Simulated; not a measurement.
What DFT gives for Ir$_{3}$Os

```xyz
8
Lattice="4.9102 0.0000 0.0000 0.0000 4.9102 0.0000 0.0000 0.0000 4.9102" Properties=species:S:1:pos:R:3 pbc="T T T"
Os    0.0000    0.0000    0.0000
Os    2.4551    2.4551    2.4551
Ir    1.2275    0.0000    2.4551
Ir    2.4551    3.6826    0.0000
Ir    3.6826    0.0000    2.4551
Ir    2.4551    1.2275    0.0000
Ir    0.0000    2.4551    3.6826
Ir    0.0000    2.4551    1.2275
```

Single point with PBE, no spin polarisation. Cutoff 420 eV, PAW datasets, 7×7×7 Γ-centred k mesh, fermi-dirac filling (width 0.1 eV).

Problem. Metal or insulator?

Solution. It is a metal, with about 8.6 states/eV a cell as the mean within 0.25 eV of the Fermi level, mostly Ir d (76 %) and Os d (18 %).

Problem. Is it stable against the elements?

Solution. 0.50 eV an atom against the elements' usual phases (free molecules for gases, crystals otherwise, with no correction for O₂ or N₂), so at this geometry it isn't bound against them. Relaxing would lower it.

Problem. Give the Bader charges.

Solution. Bader charges in e: Ir -0.09, Os +0.28. In the mean Os gives up most and Ir takes most.

Problem. Is the cell too large or too small?

Solution. The pressure is 5.0 GPa (compression positive), so with the atoms held at these fractions the cell would first expand.

Problem. What do density and ELF say about some of the short contacts?

Solution. Ir–Ir at 2.46 Å: least valence density 0.70 e/Å³ and ELF 0.36 there. Os–Ir at 2.74 Å: least valence density 0.44 e/Å³ and ELF 0.41 there. These are pseudo-fields; inside the PAW spheres they differ from the all-electron ones.

Origin: a known structure type with other elements, at an estimated volume, so it need not be a known compound.

Cost: the run behind this (8 atoms in its input) needed 89 s on one thread (processor not recorded). The program was a development build.
